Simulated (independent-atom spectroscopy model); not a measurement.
Microprobe k-ratios of LaPd₃

Material: LaPd₃, density 10.065 g/cm³ (from a cell in the Crystallography Open Database). k-ratios are calculated against notional pure-element standards by Monte Carlo with 8000 tracks; absorption is included, secondary fluorescence is not, and H to Be give no line.

Beam 20 keV at normal incidence, take-off angle 40°.

```csv
line,mass share (%),k-ratio,k / mass fraction,escaping fraction,mean depth (nm)
La Lα,30.3,0.255,0.84,0.78,250
Pd Lα,69.7,0.667,0.96,0.76,270
```

Run: 0.90 s of CPU time on 1 thread of Intel(R) Xeon(R) Processor @ 2.60GHz (shared host), peak memory 0.87 GiB. The time includes the standards where they had not yet been cached.
